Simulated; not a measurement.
MgSiN$_{2}$ in space group Pna2_1 (No. 33; N on 4a, N on 4a, Si on 4a, Mg on 4a) at seven volumes, LDA in a plane-wave PAW code, shape and atoms relaxed at each. One row is withheld.

```csv
V (Å³/atom),P (GPa),gap on the k-mesh (eV)
9.449,21.09,5.12
9.760,13.05,4.93
10.072,6.05,4.64
10.383,0.00,4.36
10.695,-5.22,4.09
11.006,?,?
11.318,-13.59,3.58
```

**Question.** Fit the shown pressures and predict the withheld one.

**Answer.** Third-order Birch–Murnaghan: P = (3/2)B₀(x^(7/2) − x^(5/2))[1 + (3/4)(B′ − 4)(x − 1)] with x = (V₀/V)^(2/3). Least squares on the six rows gives V₀ = 10.384 Å³/atom, B₀ = 186.5 GPa, B′ = 3.86. At V = 11.006, x = 0.9620 and P = -9.70 GPa. The run itself gave -9.72 GPa.

**Question.** Do the same for the gap.

**Answer.** A parabola in y = ln(V/V₀) gives E_g = 4.37 + (-8.8)y + (-6)y² eV; at y = 0.0582 that is 3.84 eV. The run gave 3.83 eV.

Symmetry was held in the LDA relaxation.

Potentials: the later of the program's two PAW sets.
